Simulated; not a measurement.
# An elastic constant from a strain scan in Sn3Bi

Computed with an electronic-structure code, DFT PBEsol, scalar-relativistic, plane waves, PAW. Cutoff 420 eV, Γ-centred 10×10×10 k-points, Gaussian smearing of 0.15 eV. Spin–orbit coupling is left out, which can shift energies with elements as heavy as these. No spin polarisation. Energies are free energies at this smearing, counted from the undisturbed cell; pressure is positive in compression.

Zero of the scan (relaxed at this level; it needn't be the usual structure):

```
CELL_PARAMETERS angstrom
4.79475 0.00000 0.00000
0.00000 4.79475 0.00000
0.00000 0.00000 4.79475
ATOMIC_POSITIONS crystal
Sn 0.00000 0.50000 0.50000
Sn 0.50000 0.00000 0.50000
Sn 0.50000 0.50000 0.00000
Bi 0.00000 0.00000 0.00000
```

The cell is strained by ε times the Voigt pattern (1, 1, 0, 0, 0, 0) (xx, yy, zz, yz, xz, xy; engineering shear) with fractional coordinates fixed. The cell holds 4 atoms in V0 = 110.23 Å³. The stress column is τ = (1/V0) dE/dε, got from the stress tensor σ (compression positive) at each point as −det(1 + εP) σ : P(1 + εP)⁻¹, with P the pattern as a tensor.

| ε | ΔE (meV/atom) | τ (GPa) |
| --- | --- | --- |
| -0.0400 | 36.557 | -11.183 |
| -0.0200 | 8.736 | -5.151 |
| 0.0000 | 0.000 | -0.094 |
| 0.0100 | 1.723 | 2.058 |
| 0.0300 | 15.318 | 5.728 |
| 0.0400 | ? | ? |

Q: Which combination of elastic constants does this scan measure, and how large is it?

A: For small ε, τ = τ0 + Kε with K = pᵀCp, which for this pattern is 2(C11 + C12) in the cubic axes. The parabola through τ at ε = -0.0200, 0 and 0.0100 has slope K = 228 GPa at zero. The energies per cell, E = NΔE, of the same two points give K = 2[E(ε₊)/ε₊ − E(ε₋)/ε₋]/[(ε₊ − ε₋)V0] = 236 GPa, in agreement.

Q: Predict the withheld row at ε = 0.0400 from the harmonic law, and compare.

A: ΔE = V0(τ0 ε + Kε²/2)/N = 30.688 meV/atom and τ = 9.01 GPa. The calculation gives 26.569 meV/atom and 7.34 GPa: the energy lies 13 % below the harmonic value, as bonds soften when stretched.

In a metal these slopes depend on the k mesh and the smearing.

Cost: 6 runs of about 2.8 core-minutes in all, on Arm Neoverse V1 (shared hosts).